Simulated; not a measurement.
Consider the following.

Re (bcc (W type), Im-3m), a = b = c = 3.0854 Å, α = β = γ = 90.00°; the cell used has 1 atom.

This is the PBEsol-relaxed structure.

Question: All from the unnamed program at the PBEsol level (PAW), unless another level is named. Estimate the density of states at the Fermi level.

Answer: 1.0 states/eV per atom (mean over ±0.08 eV).

Question: And the gap with spin–orbit coupling?

Answer: none (metallic).

The start of the workflow was typed in or built on a structure type; the Crystallography Open Database copy checked does not list it. It is not the phase usual at ambient conditions (space group No. 194). The cell was relaxed with PBEsol under the symmetry of its start. At this level the phase is mechanically unstable. No spin polarisation was allowed. Spin–orbit coupling is left out wherever it is not named.

Potentials: the earlier of the program's two PAW sets. The files were generated under PBE; for other functionals the program regenerates the frozen cores, and for LDA and PBEsol the local potential too.
